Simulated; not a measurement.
Input file for the program:

Input:
```yaml
crystal:
  lattice:
    - [4.7405440275, 0.0, 0.0]
    - [0.0, 4.7405440275, 0.0]
    - [0.0, 0.0, 3.142225349]
  atoms:
    - { symbol: Zn, position: [0.0, 0.0, 0.0] }
    - { symbol: Zn, position: [0.5, 0.5, 0.5] }
    - { symbol: F, position: [0.3040825328, 0.3040825328, 0.0] }
    - { symbol: F, position: [0.1959174672, 0.8040825328, 0.5] }
    - { symbol: F, position: [0.6959174672, 0.6959174672, 0.0] }
    - { symbol: F, position: [0.8040825328, 0.1959174672, 0.5] }
kpoints:
  mp_grid: { grid: [5, 5, 7] }
  band_path:
    path:
      - [[0.0, 0.0, 0.0], [0.0, 0.5, 0.0], [0.5, 0.5, 0.0], [0.0, 0.0, 0.0], [0.0, 0.0, 0.5], [0.0, 0.5, 0.5], [0.5, 0.5, 0.5], [0.0, 0.0, 0.5]]  # Γ-X-M-Γ-Z-R-A-Z
      - [[0.0, 0.5, 0.0], [0.0, 0.5, 0.5]]  # X-R
      - [[0.5, 0.5, 0.0], [0.5, 0.5, 0.5]]  # M-A
    npoints: 3
hamiltonian:
  xc: hse06
  pseudopotentials: { kind: paw }
scf:
  n_extra_bands: 8
  occupations: { method: fixed }
checkpoint: { write: static.run }
output:
  forces: true
  stress: true
  eigenvalues: true
  dos:
    e_range: [-15.0, 12.0]
    de: 0.05
    projected: { site_lists: { cell: [F, Zn] } }
```

Output (shortened):

```
WARN output.stress: scf.convergence.dr2_threshold = 1e-7 eV (the SCF's general default) is looser than the 6e-10 eV advised for a printed stress (1e-10 eV for …
WARN output.stress: scf.exx.energy_threshold = 1e-6 eV is looser than the 6e-8 eV advised for a stress under a hybrid functional (1e-8 eV for each atom of the …
Pseudopotential: Zn, paw, valence charge 12
Pseudopotential: F, paw, valence charge 7
Functional definition: HSE06
davidson cushion auto → on  (no smearing: the cushion is to keep the highest requested band from converging to the state above it …
Crystal: 6 atoms, lattice volume = 70.614 Å³
Basis set: ecut = 420 eV, 1411 PW (Γ), exchange–correlation on 64×64×48 points (8 copies of the dense FFT grid, shifted against one another)
Bands: 34, of which v1, the nominal top of the filled ones, is band 26 counted from 1 (25 counted from 0)
Symmetry: 16 space group operations
Space group: P42/mnm (ITA 136), of the structure as read, at distance tolerance 4.1e-5 Å
k-points: 24 of 175
SCF iter   1: F=—  HF=-9874.179859 eV  |F-HF|=—  |Δ(HF+E_count)|=         —  Δρ=1.30e-3  dr2=5.40e-4  ethr=1.77e-3  ⟨swp⟩=2.0  Hψ=5851  notcnv=0
preconditioner: auto → none
SCF iter   2: F=-9874.180009 eV  HF=-9874.180109 eV  |F-HF|=1.01e-4  |Δ(HF+E_count)|=   2.51e-4  Δρ=7.42e-4  dr2=1.75e-4  ethr=1.04e-6  ⟨swp⟩=4.2  Hψ=3127  notcnv=0
SCF 1 stopped early in 2 iterations: F = -9874.180009 eV  dr2 = 1.75e-4
Crystal: 6 atoms, lattice volume = 70.614 Å³
Exchange kernel: α = 0.2500, screened, ω = 0.2079 Å⁻¹, Wigner–Seitz truncation, v(0) = 1046.6338 eV·Å³, q-mesh 5×5×7, nearest image of the exchange supercell L …
Frozen-core exchange: fock
SCF iter   1: F=—  HF=-9873.913603 eV  |F-HF|=—  |Δ(HF+E_count)|=         —  Δρ=1.99e-2  dr2=1.61e-1  ethr=3.37e-6  ⟨swp⟩=6.7  Hψ=4022  notcnv=0
preconditioner: auto → none
SCF iter   2: F=—  HF=-9873.861120 eV  |F-HF|=—  |Δ(HF+E_count)|=   5.25e-2  Δρ=5.80e-3  dr2=9.40e-3  ethr=3.37e-6  ⟨swp⟩=4.0  Hψ=3333  notcnv=0
SCF iter   3: F=—  HF=-9873.885922 eV  |F-HF|=—  |Δ(HF+E_count)|=   2.48e-2  Δρ=4.73e-3  dr2=7.34e-3  ethr=3.37e-6  ⟨swp⟩=4.0  Hψ=3011  notcnv=0
SCF iter   4: F=—  HF=-9873.884504 eV  |F-HF|=—  |Δ(HF+E_count)|=   1.42e-3  Δρ=1.54e-3  dr2=7.49e-4  ethr=3.37e-6  ⟨swp⟩=3.0  Hψ=2127  notcnv=0
SCF iter   5: F=—  HF=-9873.885256 eV  |F-HF|=—  |Δ(HF+E_count)|=   7.52e-4  Δρ=5.59e-4  dr2=1.24e-4  ethr=1.26e-6  ⟨swp⟩=3.3  Hψ=1871  notcnv=0  defer=3
iter 6 solved again at ethr=9.10e-9 eV; its pass at ethr=2.10e-7 eV (dr2=4.73e-6 eV) is discarded
SCF iter   6: F=-9873.885200 eV  HF=-9873.885203 eV  |F-HF|=3.26e-6  |Δ(HF+E_count)|=   5.29e-5  Δρ=1.10e-4  dr2=5.28e-6  ethr=9.10e-9  ⟨swp⟩=2.1  Hψ=4263  notcnv=0
SCF 2 stopped early in 6 iterations: F = -9873.885200 eV  dr2 = 5.28e-6
  Residual-converged pass: ⟨swp⟩=2.8  Hψ=2040  notcnv=0  max |occ|·‖R‖ = 6.7e-6 eV (tolerance 6.7e-6 eV)  dr2=5.28e-6  dr2_onsite=1.25e-6  max |Δocc| = 0.0e0
hybrid outer 1: dexx = +3.024e-2 eV, tail = 1.41e-4 eV
Crystal: 6 atoms, lattice volume = 70.614 Å³
Exchange kernel: α = 0.2500, screened, ω = 0.2079 Å⁻¹, Wigner–Seitz truncation, v(0) = 1046.6338 eV·Å³, q-mesh 5×5×7, nearest image of the exchange supercell L …
Frozen-core exchange: fock
SCF iter   1: F=—  HF=-9873.884019 eV  |F-HF|=—  |Δ(HF+E_count)|=         —  Δρ=7.54e-5  dr2=2.40e-6  ethr=1.35e-6  ⟨swp⟩=3.2  Hψ=1907  notcnv=0
preconditioner: auto → none
SCF iter   2: F=—  HF=-9873.884022 eV  |F-HF|=—  |Δ(HF+E_count)|=   3.47e-6  Δρ=4.88e-5  dr2=8.72e-7  ethr=4.11e-9  ⟨swp⟩=4.2  Hψ=3214  notcnv=0  defer=2
SCF iter   3: F=—  HF=-9873.884022 eV  |F-HF|=—  |Δ(HF+E_count)|=   7.80e-8  Δρ=2.18e-5  dr2=1.03e-7  ethr=1.55e-9  ⟨swp⟩=3.0  Hψ=1852  notcnv=0
SCF iter   4: F=—  HF=-9873.884022 eV  |F-HF|=—  |Δ(HF+E_count)|=   2.15e-7  Δρ=2.24e-5  dr2=1.79e-7  ethr=1.80e-10  ⟨swp⟩=4.3  Hψ=2926  notcnv=0  defer=3
SCF iter   5: F=—  HF=-9873.884022 eV  |F-HF|=—  |Δ(HF+E_count)|=   3.04e-8  Δρ=8.22e-6  dr2=2.20e-8  ethr=1.80e-10  ⟨swp⟩=3.5  Hψ=2392  notcnv=0
SCF iter   6: F=-9873.884022 eV  HF=-9873.884022 eV  |F-HF|=4.55e-11  |Δ(HF+E_count)|=   1.05e-9  Δρ=8.76e-7  dr2=3.59e-10  ethr=4.09e-11  ⟨swp⟩=3.0  Hψ=1848  notcnv=0
SCF 3 converged in 6 iterations: F = -9873.884022 eV  dr2 = 3.59e-10
  Residual-converged pass: ⟨swp⟩=3.0  Hψ=2146  notcnv=0  max |occ|·‖R‖ = 7.2e-7 eV (tolerance 7.7e-7 eV)  dr2=3.41e-10  dr2_onsite=1.29e-10  max |Δocc| = 0.0e0
hybrid outer 2: dexx = +1.873e-6 eV, tail = 4.83e-8 eV, Δε = 5.37e-3 eV (about 1.29e-4 eV left of the loop's levels), ΔF = 2.02e-3 eV/Å (tail 6.87e-4)
the search or the solves at the SCF's close seem to have found levels that the self-consistency loop had missed (the run counts 2) …
NSCF: frozen V_eff on 30 k-points
hybrid SCF converged: 2 outer / 12 inner (+2 warm-up), last move |dexx| = 1.87e-6 eV, tail = 4.83e-8 eV
Stability not checked (fock_operator)
Free energy (F): -9873.884022 eV
Frozen-core exchange: fock
Harris-Foulkes:  -9873.884022 eV  (|F-HF|=4.55e-11)
Internal energy: -9873.884022 eV  (E = F + TS)
E sigma→0 (E₀):  -9873.884022 eV
Fermi energy:    1.549178 eV
--- Per-component energies (eV) ---
  E_band       = -230.544886
  E_kinetic    = 1093.767328
  E_local      = -5832.082036  (includes V_loc(G=0)·N_el)
  E_nonlocal   = 1545.959563
  E_hartree    = 2352.998032
  E_xc         = -468.520075
  E_vxc        = -402.386830  (∫ρ·V_xc dr)
  E_exx        = -190.881340  (= α·E_x^exact, valence–valence)
  E_paw        = -4414.107915  (= ΣΔE_a)
  E_vpaw       = -960.045820  (= ΣTr[D̂ρ^β])
  E_aug_tail   = 0.007436  (compensation charges beyond the density's cutoff)
  E_ewald      = -3962.185556
  E_core_change = 1.160542  (= ΣΔE_core)
  E_smearing   =  0.000000  (= −TS)
  E_closure    = -0.000001  (closes the sum)
  Σ components = -9873.884022   (vs F -9873.884022, Δ=0.00e0)
  [band-id]    e_kinetic+e_local+e_nonlocal+2·e_hartree+e_vxc+2·e_exx+e_vpaw+e_augmentation_tail = -230.546977   (vs E_band -230.544886, Δ=-2.09e-3)
--- Forces (eV/Å), atoms counted from 1 ---
  atom   1  Zn     0.00000000     0.00000000     0.00000000
  atom   2  Zn     0.00000000     0.00000000     0.00000000
  atom   3  F     -0.00059454    -0.00059454     0.00000000
  atom   4  F      0.00059454    -0.00059454     0.00000000
  atom   5  F      0.00059454     0.00059454     0.00000000
  atom   6  F     -0.00059454     0.00059454     0.00000000
  max |Σ_I F_I| component: 0.0 eV/Å
--- Stress (GPa, compression-positive) ---
        0.015197       0.000000       0.000000
        0.000000       0.015197       0.000000
        0.000000       0.000000      -0.023694
  P = ⅓ Tr σ = 0.0022 GPa (0.022 kbar)
--- Band table (eV; the first three rows and the last of 24) ---
  k-point 0: bands = ["-21.4884", "-20.7339", "-20.7339", "-20.7034", "-4.4388", "-4.0849", "-3.4147", "-3.4147", "-3.1718", "-2.1607", "-2.0955", "-2.0508", "-2.0508", "-1.9749", "-1.4795", "-1.4622", "-1.4622", "-1.3137", "-0.2643", "-0.1048", "0.3494", …
  k-point 1: bands = ["-21.4230", "-20.7251", "-20.7251", "-20.7115", "-4.2715", "-4.0104", "-3.4032", "-3.4032", "-3.0703", "-2.2156", "-2.1807", "-2.1455", "-2.1455", "-2.0942", "-1.9451", "-1.2853", "-1.2853", "-0.8125", "-0.5036", "-0.2653", "0.2959", …
  k-point 2: bands = ["-21.2518", "-20.7528", "-20.7054", "-20.7054", "-3.8598", "-3.8372", "-3.2984", "-3.2984", "-2.8028", "-2.8024", "-2.4186", "-2.3498", "-2.3498", "-2.1154", "-2.0119", "-1.1995", "-1.0349", "-1.0349", "-0.4218", "-0.2520", "0.0930", …
  k-point 23: bands = ["-20.9214", "-20.9000", "-20.7279", "-20.7209", "-3.6430", "-3.6173", "-3.3637", "-3.2358", "-3.1692", "-2.9402", "-2.7593", "-2.5737", "-2.2463", "-2.2150", "-1.8945", "-1.8738", "-1.2262", "-1.1548", "-0.3338", "0.0385", "0.2080", …
```

Cost: about 13 core-minutes (a rough figure) on shared cores.

Space group P4_2/mnm (rutile). The cell was relaxed with HSE06 under the symmetry of its start.

Potentials: the later of the program's two PAW sets.

The program is a plane-wave DFT code.
